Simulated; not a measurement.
What DFT gives for Li$_{3}$Si$_{3}$Ag$_{2}$

```yaml
crystal:
  lattice:
    - [5.99768, -0.11460, -0.17790]
    - [-0.11460, 6.12083, -0.06768]
    - [-0.18110, -0.06889, 6.17647]
  atoms:
    - { symbol: Si, position: [0.27265, 0.23056, 0.25045] }
    - { symbol: Si, position: [0.25484, 0.23872, 0.76306] }
    - { symbol: Si, position: [0.80080, 0.75695, 0.75070] }
    - { symbol: Si, position: [0.74129, 0.76698, 0.25076] }
    - { symbol: Ag, position: [0.98818, 0.02581, 0.98953] }
    - { symbol: Ag, position: [0.46708, 0.98975, 0.49566] }
    - { symbol: Ag, position: [0.52577, 0.52168, 0.00345] }
    - { symbol: Ag, position: [0.99847, 0.52251, 0.50305] }
    - { symbol: Li, position: [0.95607, 0.01516, 0.53221] }
    - { symbol: Li, position: [0.46404, 0.96334, 0.01370] }
    - { symbol: Li, position: [0.50613, 0.47663, 0.49219] }
    - { symbol: Li, position: [0.98819, 0.49194, 0.98848] }
    - { symbol: Si, position: [0.23344, 0.76019, 0.23974] }
    - { symbol: Si, position: [0.75663, 0.22510, 0.74279] }
    - { symbol: Li, position: [0.74989, 0.22356, 0.25538] }
    - { symbol: Li, position: [0.24853, 0.73137, 0.71924] }
```

Level: PBE, no spin polarisation; 420 eV; 3×3×3 (shifted by 0, 0, 0.5 steps) mesh; fermi-dirac occupations (width 0.1 eV); the program, fixed geometry.

(1) Is the cell too large or too small?

(2) Which atom feels the largest force, and which way?

(3) What is the formation energy?

(4) Metal or insulator?

(5) How is the charge shared?

Origin: a strained cell with displaced atoms, so it need not be a known compound. Caveats: the k mesh is coarse if the cell is a metal; atoms or cell far from equilibrium.

Answers

(1) The pressure is 9.6 GPa (compression positive), so with the atoms held at these fractions the cell would first expand; the forces are large, so a full relaxation may end otherwise. The principal stresses 6.1, 7.7, 14.9 GPa differ, so its shape would change too.

(2) The largest is on Si3: 2.65 eV/Å, components (-2.54, -0.74, -0.02). It makes 125° with the line to a nearest neighbour, Li9 at 2.31 Å.

(3) 0.09 eV an atom against the elements' usual phases (free molecules for gases, crystals otherwise, with no correction for O₂ or N₂), so at this geometry it isn't bound against them. Relaxing would lower it.

(4) It is a metal, with about 2.4 states/eV a cell as the mean within 0.25 eV of the Fermi level, mostly Si p (58 %) and Si s (13 %).

(5) Bader charges in e: Li +0.83, Si -0.42 to -0.31, Ag -0.78 to -0.64. In the mean Li gives up most and Ag takes most.

The run behind this (16 atoms in its input) took 65 s on 2 threads (processor not recorded). The program was a development build.
